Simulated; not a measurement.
Monolayer W2CS2 (M2XT2 MXene (hcp sites)-type, P-3m1 in the vacuum cell, 5 atoms) under equal strain ε along x and y, atoms relaxed, the unnamed program at the r²SCAN+D4 level (PAW). Strained cells keep size and symmetry, so buckling is not allowed; words on stability below refer to the unstrained layer.

```tsv
ε (%)	tension xx (N/m)
-4	-20.42
-2	-9.22
0	0.00
2	?
4	13.74
```

Fit the shown tensions and predict the withheld one.

A parabola gives σ = 0.07 + 426.4ε + (-2123)ε² N/m, whose slope estimates C11 + C12. At ε = 0.02 that is 7.75 N/m. The run itself gave 7.45 N/m.

The layer was typed in or built on a layer type; whether it exists free-standing was not checked. The cell was relaxed with r²SCAN+D4 under the symmetry of its start; its stability against distortions is not shown here. No spin polarisation was allowed. Spin–orbit coupling is left out wherever it is not named.

Potentials: the later of the program's two PAW sets.
